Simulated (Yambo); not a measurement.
Yambo run on CsCdBr₃ (cubic perovskite, space group Pm-3m, No. 221). The wavefunctions are LDA (Quantum ESPRESSO, PseudoDojo norm-conserving, 102 Ry, no spin-orbit coupling) ones on a 2×2×2 mesh (25 occupied bands); a = b = c = 5.5301 Å, α = β = γ = 90.00°.

Yambo input:

```
rim_cut
gw0
dyson
el_el_corr
HF_and_locXC
ppa
em1d
RandQpts= 1000000
RandGvec= 1 Ry
EXXRLvcs= 102 Ry
VXCRLvcs= 408 Ry
Chimod= "HARTREE"
% BndsRnXp
 5 | 65 |
%
NGsBlkXp= 5 Ry
% LongDrXp
 1.0 | 1.0 | 1.0 |
%
PPAPntXp= 27.2114 eV
% GbndRnge
 1 | 65 |
%
GTermKind= "BG"
DysSolver= "n"
ExtendOut
% QPkrange
 1 | 1 | 25 | 26 |
 4 | 4 | 25 | 25 |
%
```

k points by index: 1 = Γ, 4 = R.

Resulting energies as the program prints them:

```
#    K-point    Band    Eo [eV]    E [eV]    E-Eo [eV]    Vxc [eV]    Vnlxc [eV]    Sc|Eo [eV]    Sc|E [eV]    dSc/dw|Eo [eV]    Re(Z)    Im(Z)
#
    1    25    -0.371687    -0.864321    -0.492634    -12.87076    -16.49785    3.001198    3.134459    -7.358047    0.787147    -0.001832
    1    26    0.503370    1.943169    1.439798    -12.45966    -8.094637    -2.585714    -2.925229    -6.415988    0.809200    -0.001673
    4    25    0.000000    -0.545635    -0.545635    -12.92579    -16.68412    3.065849    3.212699    -7.321004    0.787992    -0.001831
```
(The two width columns are left out.) Convergence of these settings isn't established.

Geometry of the Materials Project entry, not relaxed at this level.
